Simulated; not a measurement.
An input:

Input:
```yaml
crystal:
  lattice:
    - [-2.8129720976, 2.8129720976, 5.6683011633]
    - [2.8129720976, -2.8129720976, 5.6683011633]
    - [2.8129720976, 2.8129720976, -5.6683011633]
  atoms:
    - { symbol: La, position: [0.7543075879, 0.7543075879, 0.0] }
    - { symbol: La, position: [0.2456924121, 0.2456924121, 0.0] }
    - { symbol: La, position: [0.5, 0.0, 0.5] }
    - { symbol: La, position: [0.0, 0.5, 0.5] }
    - { symbol: H, position: [0.1320841133, 0.1320841133, 0.5179355068] }
    - { symbol: H, position: [0.8679158867, 0.8679158867, 0.4820644932] }
    - { symbol: H, position: [0.1320841133, 0.6141486066, 0.0] }
    - { symbol: H, position: [0.8679158867, 0.3858513934, 0.0] }
    - { symbol: H, position: [0.6141486066, 0.6141486066, 0.4820644932] }
    - { symbol: H, position: [0.3858513934, 0.3858513934, 0.5179355068] }
    - { symbol: H, position: [0.6141486066, 0.1320841133, 0.0] }
    - { symbol: H, position: [0.3858513934, 0.8679158867, 0.0] }
    - { symbol: H, position: [0.0, 0.0, 0.0] }
kpoints:
  mp_grid: { grid: [10, 10, 10] }
  band_path:
    path:
      - [[0.0, 0.0, 0.0], [0.0, 0.0, 0.5], [0.25, 0.25, 0.25], [0.0, 0.5, 0.0], [0.0, 0.0, 0.0], [0.5, 0.5, -0.5], [0.3115694145, 0.6884305855, -0.3115694145]]  # Γ-X-P-N-Γ-M-S
      - [[-0.3115694145, 0.3115694145, 0.3115694145], [0.0, 0.0, 0.0]]  # S_0-Γ
      - [[0.0, 0.0, 0.5], [-0.1231388291, 0.1231388291, 0.5]]  # X-R
      - [[0.5, 0.5, -0.1231388291], [0.5, 0.5, -0.5]]  # G-M
    npoints: 7
hamiltonian:
  xc: r2scan
  pseudopotentials: { kind: paw }
scf:
  n_extra_bands: 26
  convergence: { dr2_threshold: 0.0000000001 }
  occupations: { method: gaussian, width: 0.05 }
checkpoint: { write: metal.run }
output:
  forces: true
  stress: true
  eigenvalues: true
  cutoff_correction: 700 eV
  dos:
    e_range: [-15.0, 12.0]
    de: 0.05
    nscf_kmesh: { grid: [16, 16, 16] }
    projected: { site_lists: { cell: [H, La] } }
```

Question: How many symmetry operations and irreducible k-points will the run report?

Answer: 16 operations, 102 of 1000 k-points.

Question: With a cutoff of 500 eV, how many plane waves at Γ?

Answer: 4565.

It took very roughly 8 core-minutes on shared server cores.

Space group I4/mmm. The workflow started from a Materials Project entry (that database holds measured and hypothetical structures alike); the Crystallography Open Database copy checked does not list it. Its standing as an ambient phase is unchecked. Symmetry was held in the r²SCAN relaxation; its stability against distortions is not shown here. Spin–orbit coupling is left out wherever it is not named.

Potentials: the later of the program's two PAW sets.

The program is a plane-wave DFT code.
